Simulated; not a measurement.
MoGe2 (space group I4/mmm)

```
MoGe2
1.0
   -3.27589     3.27589     8.12976
    0.00000     0.00000     8.12976
    1.63795     1.63795    -4.06488
Ge Mo
4 2
Direct
  0.00000   0.66206   0.00000
  0.50000   0.66206   0.00000
  0.00000   0.33794   0.00000
  0.50000   0.33794   0.00000
  0.00000   0.00000   0.00000
  0.50000   0.00000   0.00000
```

The atoms are displaced by Q × the pattern below (from a DFPT mode at X = (0.5, 0.5, 0.0), largest move 1; Q in Å), at fixed cell. (q is in reciprocal vectors of the primitive cell; the cell shown is doubled to hold the pattern.)

```
atom       x       y      z
----  ------  ------  -----
Ge1   -0.707  -0.707  0.000
Ge2    0.707   0.707  0.000
Ge3    0.707   0.707  0.000
Ge4   -0.707  -0.707  0.000
```

Atoms not listed stay in place.

Level of theory: LDA (plane waves to 420 eV, PAW, scalar-relativistic). k mesh 20×20×20 (Γ-centred), Fermi-Dirac smearing 0.05 eV. Energies are smeared free energies. With partly filled bands, energies and forces of such displacements shift with the k mesh and the smearing. MoGe2 is run without spin polarisation. MoGe2 was relaxed with its symmetry unable to fall. This structure of MoGe2 comes from the Materials Project and wasn't matched to a measured cell, so whether it has been observed is unchecked. The zero of ΔE is the undisplaced structure. The last digit holds for this mesh only.

| Q (Å) | ΔE (meV/cell) |
|---|---|
| -0.1000 | 311.9 |
| -0.0833 | withheld |
| -0.0667 | 137.6 |
| -0.0500 | 77.2 |
| -0.0333 | 34.2 |
| -0.0167 | 8.6 |
| 0.0000 | 0.0 |
| 0.0167 | 8.6 |
| 0.0333 | 34.2 |
| 0.0500 | 77.2 |
| 0.0667 | 137.6 |
| 0.0833 | withheld |
| 0.1000 | 311.9 |

Question: Fit an even polynomial form (powers 2, 4) to the given rows and predict ΔE at Q = -0.0833.

Answer: Least squares on the 11 given rows: ΔE = (30750)·Q² + (44210)·Q⁴, in meV/cell with Q in Å; root-mean-square residual 0.05 meV/cell. At -0.0833 the fit gives 215.5 meV/cell; the calculation, run at Q = -0.08333, gives 215.7 meV/cell. The small difference comes from the rounding of Q, not from the form of the fit. The quadratic term alone would give 213.4 meV/cell.

(For displaced atoms, the force is minus the slope of the energy, and its curvature is a force constant, which sets phonon frequencies.)
